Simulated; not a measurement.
**Question.** YGa$_{2}$ in space group P6/mmm (No. 191; Ga on 2d, Y on 1a) is relaxed with plane-wave PAW PBEsol. What lattice parameters of the conventional cell result?

**Answer.** a = 4.161 Å, c = 4.043 Å.

The workflow started from an entry of the Crystallography Open Database (COD). Its standing as an ambient phase is unchecked. The cell was relaxed with PBEsol under the symmetry of its start; its stability against distortions is not shown here. The run is not spin-polarised. Axis ratios of metals converge slowly with the k-mesh, so a and c are less sure than the volume.

Potentials: the later of the program's two PAW sets.
